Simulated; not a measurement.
TiC (rock salt), relaxed with PBE (plane waves, PAW): a = b = c = 4.3326 Å, α = β = γ = 90.00°.

* **ΔH_f (eV/atom)**: -0.83
* **B₀ by P(V) fit (GPa)**: 250

Task: The same phase is relaxed and computed with r²SCAN in the same code. What are the cell and these values now?

Result: a = 4.3285 Å, b = 4.3285 Å, c = 4.3285 Å, α = 90.00°, β = 90.00°, γ = 90.00°.

- ΔH_f (eV/atom) = -0.98
- B₀ by P(V) fit (GPa) = 262

All cells were relaxed under the symmetry of their starts (and spin orders); stability against distortions was not tested throughout. Rows with no word on spin ran without spin polarisation.

Potentials: the earlier of the program's two PAW sets.

The program is a plane-wave DFT code.

Formation energies count from the lowest solids of the elements computed at the same level, not from gases.
